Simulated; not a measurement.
Values for one crystal, relaxed and computed with plane-wave PAW HSE06; other levels are named.

```yaml
volume_per_atom: 13.59 Å³
band_gap: 3.21 eV (indirect)
conduction_band_minimum: at Z
valence_band_maximum: at X
smallest_direct_gap_on_the_standard_path: 3.96 eV
```

Problem. Pick the material that matches.
(A) CsPbI3, cubic perovskite
(B) KNbO3, cubic perovskite
(C) BeO, wurtzite
(D) TiPbO3, P4mm (Ti on 1b, Pb on 1a, O on 1b, O on 2c)

Solution. D, TiPbO3, P4mm (Ti on 1b, Pb on 1a, O on 1b, O on 2c)

Its axis ratio c/a = 1.23 departs by over 6 % from that of the usual cell of this phase: another minimum, or an error of the functional. The HSE06 relaxation kept the symmetry of its start; its stability against distortions is not shown here. No spin polarisation was allowed. The hybrid was solved on a coarse mesh, the path and, where they were found, the r²SCAN edge points; its band edges are the extreme levels among these. Scalar-relativistic: spin–orbit coupling is off unless named, which matters more the heavier the elements.

Potentials: the later of the program's two PAW sets.
